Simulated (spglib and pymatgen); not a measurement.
Simulated powder pattern, Cu Kα, λ = 1.54184 Å (kinematic, ideal powder, no thermal factors, no anomalous dispersion; the 14 strongest lines at most, above 1 %, up to 2θ = 90°):

```tsv
2θ (°)	I/Imax (%)
34.35	23
35.14	29
38.73	100
49.95	16
61.52	17
65.44	21
72.39	2.5
72.86	19
74.26	3.0
75.11	13
83.09	3.3
84.44	3.1
```

### Question
Which structure gives this pattern?
A. Li, R-3m, hexagonal axes (No. 166), a = b = 3.0787 Å, c = 22.3694 Å, α = β = 90.00°, γ = 120.00°
B. Li, Fm-3m (No. 225), a = b = c = 4.3337 Å, α = β = γ = 90.00°
C. Li, P6₃/mmc (No. 194), a = b = 3.0148 Å, c = 5.1083 Å, α = β = 90.00°, γ = 120.00°
D. Li, Im-3m (No. 229), a = b = c = 3.4393 Å, α = β = γ = 90.00°

### Answer
C, Li, P6₃/mmc (No. 194), a = b = 3.0148 Å, c = 5.1083 Å, α = β = 90.00°, γ = 120.00°

Other candidates: Li, DFT-relaxed, Materials Project mp-135; Li, DFT-relaxed, Materials Project mp-51; Li, DFT-relaxed, Materials Project mp-1018134.

Structure: Materials Project mp-10173, relaxed with DFT. Analysis: spglib and pymatgen, 0.01 Å.
